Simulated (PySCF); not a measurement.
## Data sheet of Al2Br4F2 (the fluorine-bridged dimer Al2(mu-F)2(Br)4, point group D2h)

```
quantity                          value                      level  conditions
--------------------------  -----------  -------------------------  ----------
dipole moment                    0.00 D  CAM-B3LYP/def2-SVP, PySCF         [1]
dipole moment                    0.00 D        PBE/def2-SVP, PySCF         [1]
dipole moment                    0.00 D      ωB97X/def2-SVP, PySCF         [1]
highest occupied level        -10.01 eV  CAM-B3LYP/def2-SVP, PySCF         [1]
highest occupied level         -7.44 eV        PBE/def2-SVP, PySCF         [1]
highest occupied level        -11.10 eV      ωB97X/def2-SVP, PySCF         [1]
mean static polarisability   93.4 bohr³  CAM-B3LYP/def2-SVP, PySCF         [1]
mean static polarisability  100.0 bohr³        PBE/def2-SVP, PySCF         [1]
mean static polarisability   92.7 bohr³      ωB97X/def2-SVP, PySCF         [1]
orbital gap                     9.96 eV  CAM-B3LYP/def2-SVP, PySCF         [1]
orbital gap                     5.49 eV        PBE/def2-SVP, PySCF         [1]
orbital gap                    12.10 eV      ωB97X/def2-SVP, PySCF         [1]
```

[1] gas phase, geometry B3LYP-D3(BJ)/def2-SVP.

Levels differ between rows, so values are not all on one footing. def2-SVP has no diffuse functions, so the polarisabilities come out too low.
